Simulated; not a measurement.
HgS:
```cif
data_Hg3S3
_chemical_formula_sum 'Hg3 S3'
_space_group_name_H-M_alt 'P3221'
_space_group_IT_number 154
_space_group_name_Hall 'P 32 2"'
_cell_length_a 4.20079
_cell_length_b 4.20079
_cell_length_c 9.57356
_cell_angle_alpha 90.000
_cell_angle_beta 90.000
_cell_angle_gamma 120.000
loop_
_atom_site_label
_atom_site_type_symbol
_atom_site_symmetry_multiplicity
_atom_site_Wyckoff_symbol
_atom_site_fract_x
_atom_site_fract_y
_atom_site_fract_z
_atom_site_occupancy
Hg1 Hg 3 a 0.26719 0.26719 0.00000 1
S1 S 3 b 0.51634 0.51634 0.50000 1
```

Relaxed with r²SCAN+D4.

Task: Which orbitals make up the states near the band edges in DFT-r²SCAN+D4 with PAW potentials?

Result: Top 1 eV of the valence band: S 3p 86 %, Hg 5d 8 %. Bottom 1 eV of the conduction band: S 3p 39 %, Hg 6s 36 %, S 3s 6 %, Hg 5d 5 %, outside the projected shells 13 %. Projections are on Löwdin-orthogonalised atomic valence shells; empty p or d shells of many metals are not among them.

Task: Tabulate the density of states.

Result: States/eV per cell of 6 atoms, in 0.25 eV bins, energy from the valence-band maximum.

```tsv
E (eV)	total	Hg 5d	S 3p	Hg 6s
-7.85	3.33	2.37	0.75	0.16
-7.60	3.96	2.80	0.87	0.14
-7.35	2.62	1.84	0.55	0.06
-7.10	5.15	3.84	0.92	0.08
-6.85	14.70	12.50	1.70	0.18
-6.60	18.71	16.94	1.42	0.12
-6.35	20.28	19.30	0.66	0.13
-6.10	42.39	41.74	0.40	0.07
-5.85	6.82	6.27	0.19	0.06
-5.60	2.04	1.66	0.11	0.04
-5.35	0.01	0.01	0.00	0.00
-5.10	0.00	0.00	0.00	0.00
-4.85	0.00	0.00	0.00	0.00
-4.60	0.03	0.01	0.01	0.01
-4.35	2.50	0.57	0.94	0.93
-4.10	6.60	1.39	2.55	2.44
-3.85	6.42	1.22	2.57	2.37
-3.60	4.33	0.55	2.20	1.36
-3.35	2.43	0.22	1.42	0.59
-3.10	1.71	0.12	1.11	0.34
-2.85	2.74	0.18	2.09	0.31
-2.60	2.81	0.17	2.30	0.19
-2.35	3.45	0.20	2.87	0.21
-2.10	3.80	0.23	3.23	0.16
-1.85	5.05	0.28	4.35	0.20
-1.60	4.64	0.26	4.02	0.15
-1.35	4.22	0.29	3.59	0.15
-1.10	5.12	0.38	4.35	0.16
-0.85	4.36	0.33	3.77	0.10
-0.60	6.62	0.53	5.59	0.28
-0.35	3.48	0.29	3.00	0.11
-0.10	1.67	0.15	1.45	0.04
0.15	0.00	0.00	0.00	0.00
0.40	0.00	0.00	0.00	0.00
0.65	0.00	0.00	0.00	0.00
0.90	0.00	0.00	0.00	0.00
1.15	0.00	0.00	0.00	0.00
1.40	0.00	0.00	0.00	0.00
1.65	0.00	0.00	0.00	0.00
1.90	0.09	0.01	0.04	0.03
2.15	0.27	0.02	0.11	0.09
2.40	1.21	0.06	0.48	0.42
2.65	2.80	0.13	1.09	1.02
2.90	4.24	0.17	1.67	1.55
3.15	3.09	0.11	1.13	1.14
3.40	3.61	0.13	1.37	1.39
3.65	1.97	0.06	0.66	0.64
3.90	4.91	0.13	1.53	1.52
4.15	2.99	0.07	0.79	0.78
4.40	1.90	0.02	0.25	0.24
4.65	2.46	0.02	0.25	0.18
4.90	1.87	0.01	0.19	0.14
5.15	0.55	0.00	0.06	0.04
5.40	1.16	0.00	0.06	0.03
5.65	5.67	0.02	0.24	0.14
5.90	2.30	0.01	0.10	0.07
6.15	4.63	0.02	0.16	0.11
6.40	3.32	0.02	0.16	0.12
6.65	4.11	0.02	0.19	0.15
```

Space group P3_221. The r²SCAN+D4 relaxation kept the symmetry of its start; of distortions, only those at the zone centre were tested. Spin–orbit coupling is left out wherever it is not named.

Potentials: the later of the program's two PAW sets.
